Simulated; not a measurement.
MgTe:
```cif
data_Mg4Te4
_chemical_formula_sum 'Mg4 Te4'
_space_group_name_H-M_alt 'F-43m'
_space_group_IT_number 216
_space_group_name_Hall 'F -4 2 3'
_cell_length_a 6.50949
_cell_length_b 6.50949
_cell_length_c 6.50949
_cell_angle_alpha 90.000
_cell_angle_beta 90.000
_cell_angle_gamma 90.000
loop_
_atom_site_label
_atom_site_type_symbol
_atom_site_symmetry_multiplicity
_atom_site_Wyckoff_symbol
_atom_site_fract_x
_atom_site_fract_y
_atom_site_fract_z
_atom_site_occupancy
Mg1 Mg 4 a 0.00000 0.00000 0.00000 1
Te1 Te 4 d 0.75000 0.75000 0.75000 1
```
(The calculation used a cell of 2 atoms; values per cell refer to that cell.)

This is the PBE-relaxed structure.

Problem. All from PBE (plane waves, PAW), unless another level is named. Predict the band gap.

Solution. 2.33 eV (direct).

Problem. And the formation energy from the elements (no fitted shifts)?

Solution. -0.88 eV/atom.

Problem. What about the valence-band maximum?

Solution. at Γ.

Symmetry was held in the PBE relaxation. The references are the lowest solids computed at this level, not always the standard phases. Spin–orbit coupling is left out wherever it is not named.

Potentials: the earlier of the program's two PAW sets.
